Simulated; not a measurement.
A starting guess for Ta₂Si:

```
CELL_PARAMETERS angstrom
      4.26987     0.00000     0.00000
     -2.13494     3.69782     0.00000
      0.00000     0.00000     5.23177
ATOMIC_POSITIONS crystal
  Si 0.33333 0.66667 0.25000
  Si 0.66667 0.33333 0.75000
  Ta 0.00000 0.00000 0.00000
  Ta 0.00000 0.00000 0.50000
  Ta 0.33333 0.66667 0.75000
  Ta 0.66667 0.33333 0.25000
```

### Question
What pressure does PBE (plane waves, PAW) find here?

### Answer
48.7 GPa.

### Question
Cell and atoms are relaxed under the start's symmetry. What changes?

### Answer
The volume grows by 18.9 % and the energy changes by -356 meV/atom; space group P6_3/mmc. Structure at the end of this first relaxation, on a coarse k-mesh:
```
CELL_PARAMETERS angstrom
      4.57675     0.00000     0.00000
     -2.28837     3.96358     0.00000
      0.00000     0.00000     5.41574
ATOMIC_POSITIONS crystal
  Si 0.33333 0.66667 0.25000
  Si 0.66667 0.33333 0.75000
  Ta 0.00000 0.00000 0.00000
  Ta 0.00000 0.00000 0.50000
  Ta 0.33333 0.66667 0.75000
  Ta 0.66667 0.33333 0.25000
```

The cell is a constructed one: a structure type filled with these elements; neither database checked (COD, Materials Project) lists it. Its standing as an ambient phase is unchecked. Symmetry was held in the PBE relaxation; its stability against distortions is not shown here. No spin polarisation was allowed. Scalar-relativistic: spin–orbit coupling is off unless named, which matters more the heavier the elements.

Potentials: the later of the program's two PAW sets.
